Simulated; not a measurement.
MoN:
```cif
data_Mo4N4
_chemical_formula_sum 'N4 Mo4'
_space_group_name_H-M_alt 'Fm-3m'
_space_group_IT_number 225
_space_group_name_Hall '-F 4 2 3'
_cell_length_a 4.33494
_cell_length_b 4.33494
_cell_length_c 4.33494
_cell_angle_alpha 90.000
_cell_angle_beta 90.000
_cell_angle_gamma 90.000
loop_
_atom_site_label
_atom_site_type_symbol
_atom_site_symmetry_multiplicity
_atom_site_Wyckoff_symbol
_atom_site_fract_x
_atom_site_fract_y
_atom_site_fract_z
_atom_site_occupancy
N1 N 4 a 0.00000 0.00000 0.00000 1
Mo1 Mo 4 b 0.50000 0.50000 0.50000 1
```
(The calculation used a cell of 2 atoms; values per cell refer to that cell.)

Relaxed with PBE.

Decompose the optical modes at the zone centre into irreducible representations, and say which are infrared and Raman allowed.

Point group m-3m: Γ_opt = T1u. Infrared: T1u. Raman: none.

Assign frequencies (DFPT, DFT-PBE with PAW potentials).

T1u 129 cm⁻¹.

The cell is a constructed one: a structure type filled with these elements; the Crystallography Open Database copy checked does not list it. COD files the formula under space group No. 186, so this cell is another polymorph or a model. Its standing as an ambient phase is unchecked. The cell was relaxed with PBE under the symmetry of its start. At this level the phase is mechanically unstable. No spin polarisation was allowed. With an odd number of electrons in the cell and no spin polarisation, the count alone makes it a metal. As this level gives no gap, phonon frequencies hold no LO–TO term and depend on the k-mesh and smearing (Fermi–Dirac, 0.1 eV here).

Potentials: the later of the program's two PAW sets.
